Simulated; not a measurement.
## Property card for two-dimensional Y₂F₂N

Y$_{2}$F$_{2}$N:
```
CELL_PARAMETERS angstrom
      3.46342     0.00000     0.00000
     -1.73171     2.99941     0.00000
      0.00000     0.00000    37.00000
ATOMIC_POSITIONS crystal
  F  0.33333 0.66667 0.43023
  Y  0.66667 0.33333 0.46403
  N  0.00000 0.00000 0.50000
  Y  0.33333 0.66667 0.53597
  F  0.66667 0.33333 0.56977
```
The layer is periodic in x and y and isolated along z.

Method: the unnamed program at the PBE level (PAW). Lattice and atoms are relaxed at this level; other levels are named.

Structure:

* **In-plane lattice**: a = 3.463 Å
* **Distance between the outermost nuclei**: 5.16 Å

Electronic structure:

* **Electronic character**: metallic
* **Work function**: 3.10 eV
* **Gap with spin–orbit coupling**: none

Phonons:

- Highest zone-centre frequency = 449 cm⁻¹
- Dynamical stability at Γ = no clearly imaginary mode

Space group P-3m1 (M2XT2 MXene (fcc sites)-type). The layer was typed in or built on a layer type; whether it exists free-standing was not checked. The cell was relaxed with PBE under the symmetry of its start. The workflow began spin-polarised and lost its moments. As this level gives no gap, phonon frequencies hold no LO–TO term and depend on the k-mesh and smearing (Fermi–Dirac, 0.1 eV here). Scalar-relativistic: spin–orbit coupling is off unless named, which matters more the heavier the elements.

Potentials: the later of the program's two PAW sets.
